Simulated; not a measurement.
Polymorphs of CsPbCl3, each relaxed with LDA in a plane-wave PAW code:

A: R32
a = b = 7.793 Å, c = 9.573 Å, α = β = 90.00°, γ = 120.00°

```
atom  site  symmetry       x       y       z
----  ----  --------  ------  ------  ------
Cs      3b        32  0.0000  0.0000  0.5000
Pb      3a        32  0.0000  0.0000  0.0000
Cl      9e        .2  0.4867  0.4867  0.5000
```

B: Amm2
a = 5.615 Å, b = 10.738 Å, c = 10.777 Å, α = 90.00°, β = 90.00°, γ = 90.00°

| atom | site | symmetry | x | y | z |
|---|---|---|---|---|---|
| Cs | 2b | mm2 | 0.5000 | 0.5000 | 0.4961 |
| Cs | 2b | mm2 | 0.5000 | 0.5000 | 0.0384 |
| Pb | 4d | m.. | 0.0000 | 0.2446 | 0.2578 |
| Cl | 4d | m.. | 0.0000 | 0.3196 | 0.0091 |
| Cl | 4e | m.. | 0.5000 | 0.2523 | 0.2607 |
| Cl | 2a | mm2 | 0.0000 | 0.0000 | 0.1707 |
| Cl | 2a | mm2 | 0.0000 | 0.0000 | 0.8115 |

### Question
Rank these by energy per atom at 0 K (lowest first), as LDA gives it.

### Answer
B (+0 meV/atom), A (+22 meV/atom)

### Question
Give each one's gap.

### Answer
A 1.55 eV; B 1.92 eV.

Standing as an ambient phase not checked: A; B. All cells were relaxed under the symmetry of their starts (and spin orders); A is a saddle held by its symmetry, with unstable zone-centre phonons (25i and 20i cm⁻¹), so distorting it lowers its energy. Scalar-relativistic: spin–orbit coupling is off unless named, which matters more the heavier the elements.

Energies hold the estimated change up to a 700 eV cutoff; steps of a few meV lie near the error of the meshes.

Potentials: the later of the program's two PAW sets.
